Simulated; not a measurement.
ReW:
```
ReW
1.0
    2.80322     0.00000     0.00000
    0.00000     2.80322     0.00000
    0.00000     0.00000     3.87914
W Re
1 1
Cartesian
  1.40161   1.40161   1.93957
  0.00000   0.00000   0.00000
```

Relaxed with PBEsol. Special points in fractions of this cell's reciprocal vectors: Γ (0.000, 0.000, 0.000); X (0.000, 0.500, 0.000); M (0.500, 0.500, 0.000); Z (0.000, 0.000, 0.500); R (0.000, 0.500, 0.500); A (0.500, 0.500, 0.500).

Question: List the band energies nearest the Fermi level at these points for PBEsol with spin–orbit coupling (plane waves, PAW).

Answer: In eV from the Fermi level; about four levels below and three above (degenerate sets whole), none deeper than 8.9 eV; points with the same levels are listed once.

```json
[
 {"k": "Γ", "below": "-1.42 -1.42 -0.86 -0.86", "above": "1.71 1.71 2.28 2.28"},
 {"k": "X", "below": "-2.27 -2.27 -0.26 -0.26", "above": "0.67 0.67 1.10 1.10"},
 {"k": "M", "below": "-5.37 -5.37 -5.33 -5.33", "above": "2.62 2.62 2.72 2.72"},
 {"k": "Z", "below": "-1.09 -1.09 -0.25 -0.25", "above": "0.39 0.39 0.66 0.66"},
 {"k": "R", "below": "-1.34 -1.34 -0.90 -0.90", "above": "0.31 0.31 0.50 0.50"},
 {"k": "A", "below": "-2.65 -2.65 -2.34 -2.34", "above": "0.38 0.38 1.42 1.42"}
]
```

Space group P4/mmm (L1₀ or tetragonal B2). The cell is a constructed one: a structure type filled with these elements; neither database checked (COD, Materials Project) lists it. Whether it is the stable phase at ambient conditions was not checked. The cell was relaxed with PBEsol under the symmetry of its start; its stability against distortions is not shown here. No spin polarisation was allowed.

Potentials: the earlier of the program's two PAW sets. The files were generated under PBE; for other functionals the program regenerates the frozen cores, and for LDA and PBEsol the local potential too.
